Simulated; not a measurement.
# RaS, relaxed from a wurtzite start to space group P6_3/mmc (read at 0.02 Å)

Computed with an electronic-structure code (plane waves, PAW, 600 eV cutoff): PBEsol, scalar-relativistic, no spin polarisation, 6×6×4 k-mesh, Gaussian smearing of 0.05 eV. The datasets are the program's generated set soft_2.

```
Ra S
1.0
     5.46925    0.00000    0.00000
    -2.73463    4.73651    0.00000
     0.00000    0.00000    6.48030
Ra S
2 2
Direct
  0.66667 0.33333 0.06260
  0.33333 0.66667 0.56260
  0.66667 0.33333 0.56260
  0.33333 0.66667 0.06260
```

This is a trial structure: the heavier alkaline earths' oxides and chalcogenides take the rock-salt structure.

The cell has space group P6_3/mmc (read at 0.01 Å). In it the stress is -0.02, -0.02, 0.03, 0.00, 0.00, 0.00 GPa and the largest force component 0.000 eV/Å. Each change below starts from this cell, without further relaxation. Stress is in GPa, positive in compression, in the order xx, yy, zz, yz, xz, xy; energies are counted from the cell above.

Task: One atom was moved along a Cartesian axis, and these forces appeared. Which atom, and about how far?
```
atom  Fx (eV/Å)      Fy     Fz
 Ra1      0.000  -0.071  0.000
 Ra2      0.000   0.011  0.000
  S3      0.000   0.004  0.000
  S4      0.000   0.055  0.000
```

Result: Atom 1 (Ra) is moved by 0.02 Å along y; the energy changes by 0.7 meV per cell.

Task: What stress follows from an engineering strain of -1 % in xy, atoms carried along?

Result: -0.01, -0.02, 0.03, 0.00, 0.00, 0.14 GPa; the energy changes by 0.7 meV per cell.
```tsv
atom	Fx (eV/Å)	Fy	Fz
Ra1	-0.048	-0.001	0.000
Ra2	0.048	0.001	0.000
S3	-0.038	-0.001	0.000
S4	0.038	0.001	0.000
```
The change of the stress over the strain gives a clamped-atom stiffness of about 13.6 GPa for this component.

 Scalar-relativistic only: spin–orbit splittings of the heavy atoms' levels are missing.

Time and hardware: 3 timed runs behind this (PBEsol single point; inputs of 4 atoms) took 2.9 to 6.3 s of wall time each, on 4 threads of AMD EPYC 9R45 (Zen 5). Launch command: `dft run input.yaml --threads 4 --pin off --max-ram 4096MiB --backend cpu --events-out ev --progress --plain --runs-dir out`. The hosts were shared, and the program was a development build.
